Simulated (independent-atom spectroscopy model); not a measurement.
# Ti₂In₃Br₉: ion backscattering

Material: Ti₂In₃Br₉, density 4.264 g/cm³ (from a DFT-relaxed cell). Simulated ion backscattering from a thin film (Rutherford cross sections with L'Ecuyer screening, mean atomic weights, no energy loss or resonances); ideal resolution, and atoms about as light as the ion give no peak.

Conditions: 2 MeV ⁴He ions, scattering angle 170°.

```csv
energy (keV),assignment,relative intensity,kinematic factor,cross section (b/sr)
1434,Ti,8.7,0.7170,0.626
1639,Br,100.0,0.8195,1.59
1741,In,65.3,0.8707,3.12
```

Task: How do the shares of the listed intensity compare with the atomic fractions?

Result: Br: 57.5 % of the intensity, 64.3 % of the atoms; In: 37.5 % of the intensity, 21.4 % of the atoms; Ti: 5.0 % of the intensity, 14.3 % of the atoms. The Rutherford cross section grows roughly as Z².
